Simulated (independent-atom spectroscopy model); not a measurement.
# LaPb₃: electron backscattering and penetration

Material: LaPb₃, density 10.695 g/cm³ (from a cell in the Crystallography Open Database). Monte Carlo simulation with 6000 electron tracks, free-atom Dirac elastic cross sections and the Joy-Luo stopping power; no straggling, secondaries or channelling.

Input settings:

```yaml
task: "sem"
elements: ["La", "Pb"]
counts: [1, 3]
density: 10.695   # g/cm^3
beam_energy: [7, 15, 50]   # keV
tilt: 0   # deg
```

Beam tilt 0° from the normal.

```
beam (keV)  backscatter coefficient  mean exit energy / beam energy  depth holding 99 % of tracks (nm)  median deposition depth (nm)  radius holding 90 % of exits (nm)
         7                     0.46                            0.76                                210                            56                                 95
        15                     0.46                            0.77                                610                           170                                300
        50                     0.50                            0.79                               4000                          1100                               2000
```

Run: 2.1 s of CPU time on 1 thread of Intel(R) Xeon(R) Processor @ 2.60GHz (shared host), peak memory 0.87 GiB.
